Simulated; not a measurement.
Crystals of one structure type (rock salt), relaxed and computed with DFT-PBE with PAW potentials.

```csv
crystal,a (Å),ΔH_f (eV/atom),spin order and moments (μB)
VGe,5.021,0.10,ferromagnetic; net 0.09 per atom; largest site about 0.2
CrGe,[?],[?],[?]
CoGe,4.815,0.24,moments vanished
ZrGe,5.479,-0.75,not spin-polarised
GeMo,5.139,0.45,not spin-polarised
GeRh,5.061,-0.13,not spin-polarised
GePd,5.215,-0.12,not spin-polarised
SnGe,5.802,0.17,not spin-polarised
```

Problem. Some entries are withheld; supply them.

Solution. 
- CrGe, a (Å): 5.015
- CrGe, ΔH_f (eV/atom): 0.34
- CrGe, spin order and moments (μB): ferromagnetic; net 1.07 per atom; largest site about 2.5

Spin orders computed, not proven ground states: VGe, rock salt ferromagnetic; CrGe, rock salt ferromagnetic. Constructed cells (a structure type filled with these elements, in neither database checked): VGe, rock salt; CrGe, rock salt; CoGe, rock salt; ZrGe, rock salt; GeMo, rock salt; GeRh, rock salt; GePd, rock salt; SnGe, rock salt. Began spin-polarised and lost the moments: CoGe, rock salt. Unstable at this level: CrGe, rock salt; CoGe, rock salt. All cells were relaxed under the symmetry of their starts (and spin orders); stability against distortions was not tested throughout. Rows with no word on spin ran without spin polarisation. Spin–orbit coupling is left out wherever it is not named.

Potentials: the later of the program's two PAW sets.

Formation energies count from the lowest solids of the elements computed at the same level, not from gases.
